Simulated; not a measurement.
## Predicting electron mass from gap

The table holds gap and electron mass of 6 crystals, one entry left out.

Where the numbers come from: gap: HSE06, on its own or a semilocal cell; electron mass: HSE06, conductivity mass at 300 K from full bands, harmonic mean over directions. Cells of the HSE06 gaps: its own cell for Si, GaAs, GaP, BP, AlP; the r²SCAN cell for AlAs. Band-transport values of all rows: cell and atoms relaxed with PBEsol.

Runs started from generated or typed cells of the structure named: Si (for some of its values); GaAs (for some of its values); AlAs (for some of its values); GaP (for some of its values); BP (for some of its values); AlP (for some of its values). Spin–orbit coupling is left out unless named; in separate runs it moves the gap by GaAs −0.10 eV (r²SCAN), AlAs −0.10 eV (r²SCAN); it moves the gap of GaP by under 0.05 eV.

```csv
crystal,E_g (eV),electron mass (mₑ)
Si (diamond type),1.14,0.27
GaAs (zinc blende),1.29,?
AlAs (zinc blende),2.09,0.32
GaP (zinc blende),2.27,0.34
BP (zinc blende),1.95,0.32
AlP (zinc blende),2.28,0.33
```

### Question
Fit ln(electron mass) = c + k × ln(gap) by least squares to the 5 complete rows, with the units of the table, and predict the withheld value.

### Answer
Logarithms (x, y): Si (0.131, −1.309); AlAs (0.737, −1.139); GaP (0.820, −1.079); BP (0.668, −1.139); AlP (0.824, −1.109). Means: x̄ = 0.636, ȳ = −1.155. Sums of products about the means: Sxx = 0.3355, Sxy = 0.1025. Slope k = 0.1025/0.3355 = 0.306; intercept c = −1.155 − (0.306) × 0.636 = −1.35; r² = 0.98. For GaAs, x = 0.255, so y = −1.35 + (0.306) × 0.255 = −1.272 and electron mass = e^(−1.272) = 0.28 mₑ.

Check against the run. The calculation gives 0.070 mₑ, 75 % below the estimate. The fitted rows scatter by 2 % (standard error of the fit), so this miss is over twice the scatter, in the logarithm; the row farthest from the line is GaP. The reason for the miss: the five fitted crystals have indirect gaps, with conduction minima at X or on the way to it, while GaAs has a direct gap with an s-like minimum at Γ, where k·p coupling to the valence bands makes electrons light. A fit to the one kind of minimum says nothing of the other. The line is a summary of these rows, no law.

HSE06 gaps come from coarse meshes and special points. Where several phases of a formula are at hand, those over 0.1 eV/atom above the lowest were not drawn (by r²SCAN where it compared them, else by the largest value; a layered or molecular lowest phase counts only with a dispersion term); other phases could lie lower still. Crystals of Pb, Bi, Tl or Hg, those whose gap spin–orbit coupling moves by over 0.3 eV, and those of Te, I or Sb with no such test at hand were not drawn. The rows are a sample with a lean to familiar crystals, kept because the fitted rows follow a line with r² over 0.75 in the expected sense, which many samples do not; the withheld row is never an end of the range. Limits of the draw: gap of 1 to 6.3 eV, mass under 1.2 mₑ, ε₀ under 60; no halides, hydrides or alkali compounds, which lie outside the field law; for ε, a gap over 0.5 eV at its level, values under 300, no layered crystals; for masses, a gap over 0.5 eV at their level and directions within a factor of 2; no unfamiliar magnets, and cubic perovskites only if shown or known to be stable. As a rule kept out of such tables: 4f compounds, open-shell compounds run without a Hubbard term, cells found unstable in the tests at hand, cells close to a higher symmetry, and runs set to a pressure or over 12 % in volume from the crystal's fullest run.
